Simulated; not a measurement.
Mo2H2NO2:
```yaml
crystal:
  lattice:
    - [2.98192, 0.00000, 0.00000]
    - [-1.49096, 2.58242, 0.00000]
    - [0.00000, 0.00000, 41.00000]
  atoms:
    - { symbol: H, position: [0.00000, 0.00000, 0.41209] }
    - { symbol: O, position: [0.00000, 0.00000, 0.43572] }
    - { symbol: Mo, position: [0.66667, 0.33333, 0.47096] }
    - { symbol: N, position: [0.00000, 0.00000, 0.50000] }
    - { symbol: Mo, position: [0.33333, 0.66667, 0.52904] }
    - { symbol: O, position: [0.00000, 0.00000, 0.56428] }
    - { symbol: H, position: [0.00000, 0.00000, 0.58791] }
```
Free-standing layer in the xy plane with vacuum along z and no interaction between images.

Relaxed with r²SCAN+D4.

Task: All from the unnamed program at the r²SCAN+D4 level (PAW), unless another level is named. Give the electronic character.

Result: metallic.

Task: Next, the gap with spin–orbit coupling?

Result: none.

Task: Next, the work function?

Result: 1.91 eV.

Space group P-3m1 (M2XT2 MXene (hcp sites)-type). The layer was typed in or built on a layer type; whether it exists free-standing was not checked. The r²SCAN+D4 relaxation kept the symmetry of its start; whether a distortion lowers the energy is not shown. The workflow began spin-polarised and lost its moments. No Hubbard U is applied. Spin–orbit coupling is left out wherever it is not named.

Potentials: the later of the program's two PAW sets.
